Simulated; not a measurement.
SO$_{3}$: reading a single point

```xyz
16
Lattice="5.0306 0.0769 -0.0260 0.0693 4.5512 -0.0628 -0.1581 -0.1163 8.1995" Properties=species:S:1:pos:R:3 pbc="T T T"
S     1.3103    4.5535    0.8278
S     1.3249    2.3310    3.1897
S     3.7083    4.4352    7.3277
S     3.8013    2.0807    4.7848
O     2.0013    1.4052    1.8897
O     0.3164    3.6466    2.1838
O     2.9924    3.1252    6.1010
O     4.4574    0.9162    5.8994
O     4.7691    1.1051    0.3786
O     2.7412    3.3285    3.6348
O     0.1896    3.3607    7.6288
O     2.1104    1.1690    4.4113
O     1.9434    0.8820    7.2544
O     0.4422    3.2481    4.7414
O     3.0983    3.5984    0.7035
O     4.7003    1.1595    3.3878
```

Single point with r2SCAN, no spin polarisation. Cutoff 500 eV, PAW datasets, 4×4×3 (shifted by 0.5, 0.5, 0 steps) k mesh, fermi-dirac filling (width 0.1 eV).

Q: Is there a gap?

A: Counting bands on this mesh leaves a gap of 0.25 eV, but it is narrow, so a finer mesh and a narrower smearing would have to settle it.

Q: Which atom feels the largest force, and which way?

A: The largest is on O13: 4.63 eV/Å, components (2.84, -2.78, 2.38). It makes 30° with the line to a nearest neighbour, S3 at 1.97 Å, pointing towards it.

Q: Is the cell too large or too small?

A: The pressure is -32.8 GPa (compression positive), so with the atoms held at these fractions the cell would first shrink; the forces are large, so a full relaxation may end otherwise. The principal stresses -44.0, -29.5, -24.9 GPa differ, so its shape would change too.

Q: What is the formation energy?

A: 0.34 eV an atom against the elements' usual phases (free molecules for gases, crystals otherwise, with no correction for O₂ or N₂), so at this geometry it isn't bound against them. Relaxing would lower it.

Origin: a cell with some sites substituted, so it need not be a known compound. Caveats: the k mesh is coarse if the cell is a metal; atoms or cell far from equilibrium; the gap is not wide against the smearing.

Time and hardware: the run behind this (16 atoms in its input) took 23 s on 2 threads (processor not recorded). The program was a development build.
